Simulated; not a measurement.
TiO₂ in space group Pbcn (No. 60; Ti on 4c, O on 8d) at seven volumes, DFT-r²SCAN with PAW potentials, shape and atoms relaxed at each. One row is withheld.

```
V (Å³/atom)  P (GPa)  gap on the k-mesh (eV)
-----------  -------  ----------------------
9.304          25.81                    3.35
9.611          16.02                    3.27
9.917           7.42                    3.15
10.224          0.01                    3.05
10.531         -6.28                    2.96
10.838        -11.40                    2.89
11.144             ?                       ?
```

Question: Fit the shown pressures and predict the withheld one.

Answer: P = (3/2)B₀(x^(7/2) − x^(5/2))[1 + (3/4)(B′ − 4)(x − 1)] with x = (V₀/V)^(2/3). Least squares on the six rows gives V₀ = 10.228 Å³/atom, B₀ = 224 GPa, B′ = 4.19. At V = 11.144, x = 0.9444 and P = -16.06 GPa. The run itself gave -15.28 GPa.

Question: Do the same for the gap.

Answer: A parabola in y = ln(V/V₀) gives E_g = 3.06 + (-3.1)y + (2)y² eV; at y = 0.0858 that is 2.80 eV. The run gave 2.86 eV, so this parabola does not extrapolate well to the largest volume. That alone does not tell whether the band edges change character or the gap merely curves more than a parabola allows.

This is a known high-pressure phase of the composition, computed here under compression and tension, without thermal motion. Symmetry was held in the r²SCAN relaxation; of distortions, only those at the zone centre were tested, and only at the volume of near-zero pressure. The run is not spin-polarised.

Potentials: the earlier of the program's two PAW sets. The files were generated under PBE; for other functionals the program regenerates the frozen cores, and for LDA and PBEsol the local potential too.
